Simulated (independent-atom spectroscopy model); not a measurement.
**Cs₃CoBr₅: ion backscattering**

Material: Cs₃CoBr₅, density 3.996 g/cm³ (from a DFT-relaxed cell). Calculated for a thin film: kinematic factor at the mean atomic weight, Rutherford cross section in the laboratory frame with L'Ecuyer screening, area = atoms × cross section. Energy loss, isotope splitting and nuclear resonances are left out, resolution is ideal, and atoms about as light as the ion give no peak.

Conditions: 2.3 MeV ⁴He ions, scattering angle 165°.

```tsv
energy (keV)	assignment	relative intensity	kinematic factor	cross section (b/sr)
1760	Co	8.0	0.7653	0.730
1889	Br	67.6	0.8211	1.23
2043	Cs	100.0	0.8883	3.03
```

Question: How do the shares of the listed intensity compare with the atomic fractions?

Answer: Cs: 57.0 % of the intensity, 33.3 % of the atoms; Br: 38.5 % of the intensity, 55.6 % of the atoms; Co: 4.6 % of the intensity, 11.1 % of the atoms. The Rutherford cross section grows roughly as Z².
